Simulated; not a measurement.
TiS₂ (CdI2 type, space group No. 164) under volume change, DFT-r²SCAN+D4 with PAW potentials, shape and atoms relaxed at each volume.

```
V (Å³/atom)  E − E(relaxed) (meV/atom)  P (GPa)  gap on the k-mesh (eV)
-----------  -------------------------  -------  ----------------------
17.733                            20.5     4.39                    0.00
18.318                             8.1     2.49                    0.03
18.903                             1.8     1.05                    0.14
19.487                             0.0     0.00                    0.20
20.072                             1.4    -0.72                    0.24
20.656                             4.8    -1.14                    0.28
21.241                             9.4    -1.41                    0.31
```

### Question
What does a third-order Birch–Murnaghan fit give for V₀, B₀ and B′?

### Answer
V₀ = 19.49 Å³/atom, B₀ = 28.3 GPa, B′ = 11.4.

Space group P-3m1 (CdI2 type). The cell was relaxed with r²SCAN+D4 under the symmetry of its start; phonons on a q-mesh show no instability. The run is not spin-polarised.

Potentials: the later of the program's two PAW sets.
